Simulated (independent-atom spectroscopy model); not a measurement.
Simulated: angle-resolved photoelectron peak ratio of a uniform film on a substrate, with effective attenuation lengths from TPP-2M inelastic mean free paths (nominal band gaps) corrected for elastic scattering by the single-scattering albedo, Dirac-Hartree-Slater cross sections, magic-angle geometry in the dipole approximation. Angles are from the surface normal. Film MgF₂ (3.01 g/cm³) on SiC (3.21 g/cm³), photon energy 1486.7 eV, peaks Mg 1s (film) and C 1s (substrate).

Attenuation lengths: 0.684 nm for the film peak in the film, 3.05 nm for the substrate peak in the film and 2.32 nm in the substrate.

Task: The model is R = R∞·[1 − exp(−d/(L_f cos θ))]/exp(−d/(L_s cos θ)), with L_f and L_s the lengths of the film and substrate peaks in the film, and R∞ = 2.057 the ratio of the two bulk signals. How thick is the film?

| emission angle (°) | film/substrate ratio |
| --- | --- |
| 0 | 1.77 |
| 10 | 1.79 |
| 20 | 1.86 |
| 30 | 1.98 |
| 40 | 2.18 |
| 45 | 2.32 |
| 50 | 2.49 |
| 55 | 2.72 |

Result: d = 0.76 nm. At normal emission 1 − exp(−d/L_f) = 0.671 and exp(−d/L_s) = 0.779, which gives R ≈ 1.77.
